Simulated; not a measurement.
An input:

Input:
```yaml
crystal:
  lattice:
    - [0.0, 1.785, 1.785]
    - [1.785, 0.0, 1.785]
    - [1.785, 1.785, 0.0]
  atoms:
    - { symbol: C, position: [0.5, 0.5, 0.5] }
    - { symbol: C, position: [0.75, 0.75, 0.75] }
kpoints:
  mp_grid: { grid: [11, 11, 11] }
hamiltonian:
  xc: r2scan
  dispersion: d4
  pseudopotentials: { kind: paw }
scf:
  occupations: { method: gaussian, width: 0.05 }
relax:
  f_tol: 0.02
  max_steps: 150
  cell: {}
output: { eigenvalues: true }
```

How many symmetry operations and irreducible k-points will the run report?

48 operations, 56 of 1331 k-points.

With a cutoff of 500 eV, how many plane waves at Γ?

283.

It took roughly 12 core-seconds on shared server cores.

Space group Fd-3m (diamond). The r²SCAN+D4 relaxation kept the symmetry of its start.

Potentials: the later of the program's two PAW sets.

The program is a plane-wave DFT code.
